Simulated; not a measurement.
input.yaml

```yaml
crystal:
  lattice:
    - [3.4456012422, 0.0, 0.0]
    - [-1.7228006211, 2.983978207, 0.0]
    - [0.0, 0.0, 5.405]
  atoms:
    - { symbol: Ni, position: [0.0, 0.0, 0.0] }
    - { symbol: Ni, position: [0.0, 0.0, 0.5] }
    - { symbol: S, position: [0.3333333333, 0.6666666667, 0.275] }
    - { symbol: S, position: [0.6666666667, 0.3333333333, 0.775] }
basis:
  ecutwfc: 420
kpoints:
  mp_grid: { grid: [15, 15, 8] }
hamiltonian:
  xc: pbe
scf:
  occupations: { method: gaussian, width: 0.1 }
output:
  forces: true
  stress: true
  eigenvalues: true
relax:
  adjacent_minimum: "off"
  f_tol: 0.01
  max_steps: 40
```

Command:
```bash
dft run input.yaml --threads 1 --pin off --max-ram 2560MiB --backend cpu --events-out ev --progress --plain --runs-dir out
```

All numbers below come from an electronic-structure code, DFT PBE, scalar-relativistic, plane waves, PAW.

Part of what the program printed, abridged (iterations and final results):

```
SCF iter   1: F=—  HF=-13484.576473 eV  |F-HF|=—  |Δ(HF+E_count)|=         —  Δρ=5.43e-3  dr2=6.36e-3  ethr=1.77e-3  ⟨swp⟩=5.1  Hψ=15789  notcnv=0
SCF iter   2: F=—  HF=-13484.575797 eV  |F-HF|=—  |Δ(HF+E_count)|=   6.75e-4  Δρ=2.08e-3  dr2=9.49e-4  ethr=1.33e-5  ⟨swp⟩=2.1  Hψ=7035  notcnv=0
SCF iter   3: F=—  HF=-13484.575887 eV  |F-HF|=—  |Δ(HF+E_count)|=   8.91e-5  Δρ=5.77e-4  dr2=1.43e-4  ethr=1.98e-6  ⟨swp⟩=2.0  Hψ=5808  notcnv=0
SCF iter   4: F=—  HF=-13484.575900 eV  |F-HF|=—  |Δ(HF+E_count)|=   1.38e-5  Δρ=1.69e-4  dr2=9.89e-6  ethr=2.98e-7  ⟨swp⟩=2.6  Hψ=5476  notcnv=0
SCF iter   5: F=-13484.575904 eV  HF=-13484.575904 eV  |F-HF|=1.47e-7  |Δ(HF+E_count)|=   3.90e-6  Δρ=5.61e-5  dr2=1.17e-6  ethr=2.06e-8  ⟨swp⟩=2.7  Hψ=6765  notcnv=0
SCF iter   6: F=-13484.575905 eV  HF=-13484.575904 eV  |F-HF|=5.27e-8  |Δ(HF+E_count)|=   2.47e-7  Δρ=1.52e-5  dr2=9.84e-8  ethr=2.45e-9  ⟨swp⟩=4.1  Hψ=14102  notcnv=0
SCF 1 converged in 6 iterations: F = -13484.575905 eV  dr2 = 9.84e-8
relax step   1: F+E_penalty+E_count = -13484.57590455 eV  Δ(F+E_penalty+E_count) = +0.000e0 eV  max|allowed force component| = 2.873e-1 eV/Å  Δτ_max = 0.0000 Å  (6 SCF iters, dr2 threshold 2.50e-6 eV, accepted)
Initial density: handed on by an earlier stage of this run
Initial wavefunctions: those handed on with the density
SCF iter   1: F=—  HF=-13484.583853 eV  |F-HF|=—  |Δ(HF+E_count)|=         —  Δρ=1.96e-3  dr2=9.04e-4  ethr=1.93e-6  ⟨swp⟩=2.1  Hψ=12719  notcnv=0  defer=58
SCF iter   2: F=—  HF=-13484.583740 eV  |F-HF|=—  |Δ(HF+E_count)|=   1.13e-4  Δρ=1.06e-3  dr2=3.18e-4  ethr=1.88e-6  ⟨swp⟩=1.0  Hψ=3857  notcnv=0  defer=58
SCF iter   3: F=—  HF=-13484.583671 eV  |F-HF|=—  |Δ(HF+E_count)|=   6.96e-5  Δρ=1.33e-4  dr2=4.87e-6  ethr=6.63e-7  ⟨swp⟩=2.1  Hψ=5821  notcnv=0  defer=58
SCF iter   4: F=-13484.583669 eV  HF=-13484.583671 eV  |F-HF|=1.37e-6  |Δ(HF+E_count)|=   2.17e-7  Δρ=6.94e-5  dr2=1.53e-6  ethr=1.02e-8  ⟨swp⟩=2.0  Hψ=6734  notcnv=0  defer=58
SCF iter   5: F=-13484.583670 eV  HF=-13484.583670 eV  |F-HF|=9.70e-9  |Δ(HF+E_count)|=   2.24e-7  Δρ=1.12e-5  dr2=6.64e-8  ethr=3.20e-9  ⟨swp⟩=2.1  Hψ=5276  notcnv=0  defer=58
SCF iter   6: F=-13484.583670 eV  HF=-13484.583670 eV  |F-HF|=3.30e-9  |Δ(HF+E_count)|=   1.59e-8  Δρ=4.86e-6  dr2=1.04e-8  ethr=1.38e-10  ⟨swp⟩=3.8  Hψ=12876  notcnv=0
SCF 2 converged in 6 iterations: F = -13484.583670 eV  dr2 = 1.04e-8
relax step   2: F+E_penalty+E_count = -13484.58367033 eV  Δ(F+E_penalty+E_count) = -7.766e-3 eV  max|allowed force component| = 2.571e-1 eV/Å  Δτ_max = 0.0071 Å  (6 SCF iters, dr2 threshold 5.16e-6 eV, accepted)
SCF iter   1: F=—  HF=-13484.628906 eV  |F-HF|=—  |Δ(HF+E_count)|=         —  Δρ=1.64e-2  dr2=6.52e-2  ethr=1.29e-3  ⟨swp⟩=4.7  Hψ=12438  notcnv=0  defer=47
SCF iter   2: F=—  HF=-13484.619977 eV  |F-HF|=—  |Δ(HF+E_count)|=   8.93e-3  Δρ=8.80e-3  dr2=2.21e-2  ethr=1.36e-4  ⟨swp⟩=1.0  Hψ=4998  notcnv=0  defer=48
SCF iter   3: F=—  HF=-13484.615123 eV  |F-HF|=—  |Δ(HF+E_count)|=   4.85e-3  Δρ=1.91e-3  dr2=1.08e-3  ethr=4.60e-5  ⟨swp⟩=2.1  Hψ=6251  notcnv=0  defer=48
SCF iter   4: F=—  HF=-13484.614762 eV  |F-HF|=—  |Δ(HF+E_count)|=   3.61e-4  Δρ=6.36e-4  dr2=9.53e-5  ethr=2.25e-6  ⟨swp⟩=2.0  Hψ=6724  notcnv=0  defer=48
SCF iter   5: F=—  HF=-13484.614764 eV  |F-HF|=—  |Δ(HF+E_count)|=   1.48e-6  Δρ=1.27e-4  dr2=6.94e-6  ethr=1.99e-7  ⟨swp⟩=2.0  Hψ=6820  notcnv=0  defer=48
SCF iter   6: F=-13484.614764 eV  HF=-13484.614764 eV  |F-HF|=2.05e-7  |Δ(HF+E_count)|=   1.64e-7  Δρ=3.90e-5  dr2=8.87e-7  ethr=8.61e-9  ⟨swp⟩=7.2  Hψ=18022  notcnv=0
SCF 3 converged in 6 iterations: F = -13484.614764 eV  dr2 = 8.87e-7
relax step   3: F+E_penalty+E_count = -13484.61476417 eV  Δ(F+E_penalty+E_count) = -3.109e-2 eV  max|allowed force component| = 6.179e-3 eV/Å  Δτ_max = 0.0591 Å  (6 SCF iters, dr2 threshold 4.13e-6 eV, accepted)
SCF iter   1: F=—  HF=-13484.614880 eV  |F-HF|=—  |Δ(HF+E_count)|=         —  Δρ=3.88e-5  dr2=8.81e-7  ethr=1.84e-9  ⟨swp⟩=1.0  Hψ=11073  notcnv=0
SCF iter   2: F=—  HF=-13484.614764 eV  |F-HF|=—  |Δ(HF+E_count)|=   1.16e-4  Δρ=2.60e-5  dr2=4.73e-7  ethr=1.84e-9  ⟨swp⟩=1.0  Hψ=3859  notcnv=0
SCF iter   3: F=-13484.614764 eV  HF=-13484.614764 eV  |F-HF|=1.04e-9  |Δ(HF+E_count)|=   1.89e-7  Δρ=7.90e-6  dr2=3.72e-8  ethr=9.86e-10  ⟨swp⟩=2.6  Hψ=5600  notcnv=0
SCF iter   4: F=-13484.614764 eV  HF=-13484.614764 eV  |F-HF|=1.67e-9  |Δ(HF+E_count)|=   1.13e-8  Δρ=2.99e-6  dr2=3.17e-9  ethr=7.75e-11  ⟨swp⟩=2.0  Hψ=5977  notcnv=0
SCF iter   5: F=-13484.614764 eV  HF=-13484.614764 eV  |F-HF|=9.28e-11  |Δ(HF+E_count)|=  3.22e-10  Δρ=7.23e-7  dr2=2.06e-10  ethr=6.61e-12  ⟨swp⟩=2.7  Hψ=5710  notcnv=0
SCF iter   6: F=-13484.614764 eV  HF=-13484.614764 eV  |F-HF|=3.64e-12  |Δ(HF+E_count)|=  1.29e-10  Δρ=2.16e-7  dr2=1.85e-11  ethr=1.00e-12  ⟨swp⟩=1.6  Hψ=10268  notcnv=0
SCF 4 converged in 6 iterations: F = -13484.614764 eV  dr2 = 1.85e-11
relax step   4: F+E_penalty+E_count = -13484.61476430 eV  Δ(F+E_penalty+E_count) = -1.282e-7 eV  max|allowed force component| = 5.838e-3 eV/Å  Δτ_max = 0.0000 Å  (6 SCF iters, accepted)
SCF converged after 6 iterations
Free energy (F): -13484.614764 eV
Harris-Foulkes:  -13484.614764 eV  (|F-HF|=3.64e-12)
Internal energy: -13484.598830 eV  (E = F + TS)
E sigma→0 (E₀):  -13484.606797 eV
Entropy (-TS):   -0.015934 eV (-3.983 meV/atom)
Fermi energy:    12.533469 eV
--- Per-component energies (eV) ---
  E_band       = -712.438266
  E_kinetic    = 777.612016
  E_local      = -9044.624077  (includes V_loc(G=0)·N_el)
  E_nonlocal   = 1341.645352
  E_hartree    = 3841.491610
  E_xc         = -361.708735
  E_vxc        = -390.986364  (∫ρ·V_xc dr)
  E_paw        = -4470.293887  (= ΣΔE_a)
  E_vpaw       = -1079.069675  (= ΣTr[D̂ρ^β])
  E_aug_tail   = 0.001002  (compensation charges beyond the density's cutoff)
  E_ewald      = -5568.722110
  E_smearing   = -0.015934  (= −TS)
--- Forces (eV/Å), atoms counted from 1 ---
  atom   1  Ni     0.00000000     0.00000000     0.00583700
  atom   2  Ni     0.00000000     0.00000000     0.00583700
  atom   3  S      0.00000000     0.00000000    -0.00583935
  atom   4  S      0.00000000     0.00000000    -0.00583935
--- Stress (GPa, compression-positive) ---
       -3.249880       0.000000       0.000000
        0.000000      -3.249880       0.000000
        0.000000       0.000000      -7.379115
  P = ⅓ Tr σ = -4.6263 GPa (-46.263 kbar)
--- Band table (eV; the first three rows and the last of 135) ---
  k-point 0: bands = ["-90.7322", "-90.7286", "-51.1927", "-51.1452", "-51.1382", "-51.1382", "-51.1339", "-51.1339", "-3.0045", "-0.8690", "4.9916", "7.9839", "7.9839", "9.5616", "10.2425", "10.2425", "10.3688", "10.3688", "11.0287", "11.0287", "11.1484", "11.1484", "11.5572", "12.1034", "14.0307", "14.0307", "16.2888", "16.6379", "19.3389"]
  k-point 1: bands = ["-90.7321", "-90.7287", "-51.1909", "-51.1470", "-51.1380", "-51.1380", "-51.1340", "-51.1340", "-2.9472", "-0.9962", "5.2112", "8.0316", "8.0316", "9.5284", "10.0630", "10.0630", "10.2690", "10.2690", "10.9861", "10.9861", "11.3124", "11.4883", "11.4883", "11.9990", "13.9725", "13.9725", "16.4266", "16.9147", "19.3630"]
  k-point 2: bands = ["-90.7317", "-90.7291", "-51.1858", "-51.1522", "-51.1375", "-51.1375", "-51.1345", "-51.1345", "-2.7780", "-1.3214", "5.8084", "8.1736", "8.1736", "9.2843", "9.5798", "9.5798", "10.3458", "10.3458", "10.8926", "10.8926", "10.9015", "11.7283", "12.0410", "12.0410", "13.7963", "13.7963", "16.7987", "17.5057", "19.4525"]
  k-point 134: bands = ["-90.7303", "-90.7303", "-51.1686", "-51.1686", "-51.1383", "-51.1383", "-51.1383", "-51.1383", "-0.7290", "-0.7290", "6.2859", "6.2859", "6.5306", "6.5306", "8.4066", "8.4066", "10.6689", "10.6689", "10.8299", "10.8299", "11.2531", "11.2531", "11.4164", "11.4164", "13.8181", "13.8181", "17.9722", "17.9722", "18.4499"]
--- Relaxed structure (4 steps of the walk, 4 accepted, 0 SCFs on fresh bases) ---
  F+E_penalty+E_count = -13484.61476430 eV   max|allowed force component| = 5.838e-3 eV/Å
  atoms:
    - { symbol: Ni, position: [0.0, 0.0, 0.01224687] }
    - { symbol: Ni, position: [0.0, 0.0, 0.51224687] }
    - { symbol: S, position: [0.33333333, 0.66666666, 0.26275312] }
    - { symbol: S, position: [0.66666666, 0.33333333, 0.76275312] }
```

The relaxation met its thresholds.

Time: 72 s on 1 thread of Arm Neoverse V1, with other jobs on the host, peak memory 0.44 GiB.

Spin polarisation was left out, and a magnetic state may lie lower.